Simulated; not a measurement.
Here is the system:

BN:
```yaml
crystal:
  lattice:
    - [2.16371, 1.24926, 0.00000]
    - [-2.16371, 1.24926, 0.00000]
    - [-1.44945, 0.00000, 3.29010]
  atoms:
    - { symbol: B, position: [0.00279, 0.99721, 0.99378] }
    - { symbol: N, position: [0.33587, 0.66413, 0.99303] }
```

This is the r²SCAN+D4-relaxed structure. Tensor components refer to the Cartesian frame of this cell.

Task: All from r²SCAN+D4 (plane waves, PAW), unless another level is named. Estimate the smallest direct gap on the standard path.

Result: 5.36 eV.

Task: Give the band gap.

Result: 4.68 eV (indirect).

Task: What about the HSE06 gap on the r²SCAN+D4 cell?

Result: 5.43 eV.

Task: Give the valence-band maximum.

Result: off the standard path, at k = (0.380, 0.315, 0.333) in fractions of the reciprocal vectors.

Space group Cm. The first step of the workflow began from a Materials Project structure, measured or hypothetical; the Crystallography Open Database copy checked does not list it. It is not the usual hexagonal BN (space group No. 194), nor the zincblende (No. 216) or wurtzite (No. 186) form. The cell lies within 0.08 Å of space group R3m, so the lower symmetry may be a remainder of the relaxation. Symmetry was held in the r²SCAN+D4 relaxation; its stability against distortions is not shown here.

Potentials: the later of the program's two PAW sets.
